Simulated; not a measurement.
**EuSb, relaxed from a wurtzite start to space group P6_3/mmc (read at 0.02 Å)**

Method: PBE+U (U_eff = 6 eV on Eu 4f), scalar-relativistic; collinear spin; PAW, 420 eV, Γ-centred 6×6×6 mesh, 0.05 eV Gaussian smearing; PAW files: the program's generated set soft_2.

```
Eu Sb
1.0
     5.69747    0.00000    0.00000
    -2.84874    4.93415    0.00000
     0.00000    0.00000    6.45459
Eu Sb
2 2
Direct
  0.66667 0.33333 0.06260
  0.33333 0.66667 0.56260
  0.66667 0.33333 0.56260
  0.33333 0.66667 0.06260
```

This is a trial structure: such lanthanide and actinide compounds mostly take the rock-salt structure.

Magnetic state: ferromagnetic, site spin moments Eu 6.91 μB.

Q: Which orbitals carry the states at the Fermi level, and how many states are there?

A: Within 0.1 eV of it: Sb 5p 68 %, Eu 5d 28 % (shares among the projected shells). The density of states at the Fermi level is about 5.8 states/eV per cell, averaged over 0.3 eV.

Density of states (tetrahedra, averaged over 0.3 eV; states/eV per cell of 4 atoms; energy in eV from the Fermi level; projections on Löwdin-orthogonalised atomic orbitals, summed over sites):

| E | total | Eu 4f up | Sb 5p | Eu 5d up | Eu 5d down | Sb 5s |
| --- | --- | --- | --- | --- | --- | --- |
| -7.60 | 9.3 | 0.0 | 0.0 | 0.7 | 0.7 | 7.3 |
| -7.30 | 0.2 | 0.0 | 0.0 | 0.0 | 0.0 | 0.1 |
| -7.00 | 0.0 | 0.0 | 0.0 | 0.0 | 0.0 | 0.0 |
| -6.70 | 0.0 | 0.0 | 0.0 | 0.0 | 0.0 | 0.0 |
| -6.40 | 0.0 | 0.0 | 0.0 | 0.0 | 0.0 | 0.0 |
| -6.10 | 0.0 | 0.0 | 0.0 | 0.0 | 0.0 | 0.0 |
| -5.80 | 0.0 | 0.0 | 0.0 | 0.0 | 0.0 | 0.0 |
| -5.50 | 0.0 | 0.0 | 0.0 | 0.0 | 0.0 | 0.0 |
| -5.20 | 0.0 | 0.0 | 0.0 | 0.0 | 0.0 | 0.0 |
| -4.90 | 0.0 | 0.0 | 0.0 | 0.0 | 0.0 | 0.0 |
| -4.60 | 0.0 | 0.0 | 0.0 | 0.0 | 0.0 | 0.0 |
| -4.30 | 0.0 | 0.0 | 0.0 | 0.0 | 0.0 | 0.0 |
| -4.00 | 0.0 | 0.0 | 0.0 | 0.0 | 0.0 | 0.0 |
| -3.70 | 0.0 | 0.0 | 0.0 | 0.0 | 0.0 | 0.0 |
| -3.40 | 0.0 | 0.0 | 0.0 | 0.0 | 0.0 | 0.0 |
| -3.10 | 0.0 | 0.0 | 0.0 | 0.0 | 0.0 | 0.0 |
| -2.80 | 0.0 | 0.0 | 0.0 | 0.0 | 0.0 | 0.0 |
| -2.50 | 0.0 | 0.0 | 0.0 | 0.0 | 0.0 | 0.0 |
| -2.20 | 0.9 | 0.2 | 0.5 | 0.2 | 0.0 | 0.0 |
| -1.90 | 4.0 | 1.4 | 1.6 | 0.3 | 0.1 | 0.0 |
| -1.60 | 38.7 | 35.3 | 2.3 | 0.2 | 0.3 | 0.0 |
| -1.30 | 10.8 | 7.9 | 1.9 | 0.2 | 0.3 | 0.0 |
| -1.00 | 3.7 | 0.6 | 2.2 | 0.3 | 0.2 | 0.0 |
| -0.70 | 7.2 | 0.4 | 5.1 | 0.9 | 0.4 | 0.0 |
| -0.40 | 9.5 | 0.3 | 6.7 | 1.1 | 1.1 | 0.0 |
| -0.10 | 6.0 | 0.2 | 4.0 | 0.8 | 0.9 | 0.0 |
| 0.20 | 3.8 | 0.1 | 2.7 | 0.4 | 0.5 | 0.0 |
| 0.50 | 1.6 | 0.0 | 1.3 | 0.2 | 0.1 | 0.0 |
| 0.80 | 0.2 | 0.0 | 0.2 | 0.0 | 0.0 | 0.0 |
| 1.10 | 0.0 | 0.0 | 0.0 | 0.0 | 0.0 | 0.0 |
| 1.40 | 0.0 | 0.0 | 0.0 | 0.0 | 0.0 | 0.0 |
| 1.70 | 0.1 | 0.0 | 0.0 | 0.1 | 0.0 | 0.0 |
| 2.00 | 0.5 | 0.0 | 0.0 | 0.4 | 0.0 | 0.0 |
| 2.30 | 1.2 | 0.0 | 0.0 | 0.9 | 0.2 | 0.0 |
| 2.60 | 2.4 | 0.0 | 0.1 | 1.5 | 0.6 | 0.0 |
| 2.90 | 3.9 | 0.0 | 0.2 | 1.9 | 1.2 | 0.1 |
| 3.20 | 4.4 | 0.0 | 0.2 | 1.5 | 1.8 | 0.1 |
| 3.50 | 3.6 | 0.0 | 0.2 | 1.2 | 1.4 | 0.1 |
| 3.80 | 5.2 | 0.0 | 0.3 | 2.7 | 1.1 | 0.1 |
| 4.10 | 4.6 | 0.0 | 0.3 | 2.4 | 0.7 | 0.1 |
| 4.40 | 8.1 | 0.0 | 0.5 | 3.3 | 2.3 | 0.2 |
| 4.70 | 7.6 | 0.0 | 0.7 | 3.2 | 1.9 | 0.2 |
| 5.00 | 7.9 | 0.0 | 0.9 | 3.0 | 2.1 | 0.2 |
| 5.30 | 6.7 | 0.0 | 0.8 | 1.0 | 3.0 | 0.2 |
| 5.60 | 7.1 | 0.0 | 0.8 | 1.0 | 3.0 | 0.3 |
| 5.90 | 5.0 | 0.0 | 0.6 | 0.5 | 2.3 | 0.2 |

For elements this heavy, spin–orbit coupling would shift levels and gaps; it isn't included here. The run wasn't fully tested for a lower electronic state. Site moments are of spin, integrated over atomic spheres.

The run behind this (4 atoms in its input, 3 SCF iterations) took 83 s of wall time on 2 threads of Arm Neoverse V2, with a peak memory of 2 GiB. Launch command: `dft run input.yaml --threads 2 --pin off --max-ram 2662MiB --backend cpu --events-out ev --progress --plain --runs-dir out`. The host was shared with other jobs. The program was a development build.
